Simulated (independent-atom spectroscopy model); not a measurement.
## Electron backscattering and penetration of Zn₁₃Co

Material: Zn₁₃Co, density 7.53 g/cm³ (from a cell in the Crystallography Open Database). Monte Carlo simulation with 6000 electron tracks, free-atom Dirac elastic cross sections and the Joy-Luo stopping power; no straggling, secondaries or channelling.

Beam tilt 60° from the normal.

| beam (keV) | backscatter coefficient | mean exit energy / beam energy | depth holding 99 % of tracks (nm) | median deposition depth (nm) | radius holding 90 % of exits (nm) |
| --- | --- | --- | --- | --- | --- |
| 2 | 0.48 | 0.72 | 29 | 6.7 | 19 |
| 20 | 0.51 | 0.78 | 1100 | 290 | 670 |
| 30 | 0.50 | 0.78 | 2200 | 590 | 1400 |

Run: 0.91 s of CPU time on 1 thread of Intel(R) Xeon(R) Processor @ 2.60GHz (shared host), peak memory 0.87 GiB.
